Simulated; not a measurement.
How far is this NaAu2 from the hull?

The calculation used DFT PBE, scalar-relativistic, plane waves, PAW. Settings: cutoff 420 eV, Γ-centred meshes spaced at most about 0.3 Å⁻¹, and about 0.25 Å⁻¹ or finer for metals (2π included), Gaussian smearing. No spin polarisation.

Energies over the elements count from the elements' standard structures at the same level, with no fitted energy shifts.

All energies are static (0 K, no zero-point motion). These runs have no spin–orbit coupling, which can matter for Au.

The competitors are the elements and 3 reference phases of this chemical system (from databases or known types: Na2Au, NaAu, NaAu2), relaxed at the same level; other known phases may be missing.

The candidate was reached from: CdBr2 type (R-3m).

```xyz
3
Lattice="1.4819 0.8556 7.4692 -1.4819 0.8556 7.4692 0.0000 -1.7112 7.4692" Properties=species:S:1:pos:R:3 pbc="T T T"
Na    0.0000    0.0000    0.0000
Au    0.0000    0.0000    4.9960
Au    0.0000    0.0000   17.4116
```

Problem. Where does it stand against these competitors?

Solution. Not the lowest form: another structure of the same formula lies lower. Its formation energy is -0.112 eV/atom. The lowest competing phase at this composition is this:

```tsv
phase	space group	source	share of atoms	ΔE_f (eV/atom)
NaAu2	Fd-3m (No. 227)	Materials Project	1.0000	-0.374
```

The candidate lies 0.26 eV/atom above this phase. The candidate matches no cell in the subsets of the Crystallography Open Database and the Materials Project at hand. The margin is far too high for a likely synthesis.
